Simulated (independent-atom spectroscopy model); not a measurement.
## Photoelectron survey of K₃ScF₆

Material: K₃ScF₆, density 2.557 g/cm³ (from a DFT-relaxed cell). Simulated without chemical shifts from Dirac-Slater cross sections, dipole angular factors and TPP-2M paths; analyser transmission is flat. The TPP-2M gap parameter is set to 0, which shortens the paths if the solid is an insulator. At this photon energy non-dipole terms are ignored and TPP-2M is extrapolated. Listed are full shells bound by more than 14 eV, with kinetic energy above 150 eV and area above 1 % of the strongest (a doublet is listed only if both partners pass the cuts on binding and kinetic energy, and then whole if its stronger partner passes 1 %); Auger lines and the 2s levels of N, O and F are left out, and shallow levels are bands in real solids.

Input settings:

```yaml
task: "xps"
elements: ["K", "Sc", "F"]
counts: [3, 1, 6]
density: 2.557   # g/cm^3
photon_energy: 2984.3   # eV
source_analyser_angle: 54.7   # deg
valence_electrons: 48
tpp_gap_parameter: 0.0   # eV
```

Conditions: photon energy 2984.3 eV, 54.7° between source and analyser.

Peaks as binding energy (eV) (assignment, relative intensity): 18.3 (K 3p, 4.2), 28.3 (Sc 3p, 2.7), 34.8 (K 3s, 5.9), 51.1 (Sc 3s, 2.9), 294.6 (K 2p3/2, 25.9), 297.3 (K 2p1/2, 13.4), 378.6 (K 2s, 43.8), 398.7 (Sc 2p3/2, 14.0), 403.6 (Sc 2p1/2, 7.3), 498.0 (Sc 2s, 18.9), 685.4 (F 1s, 100.0).
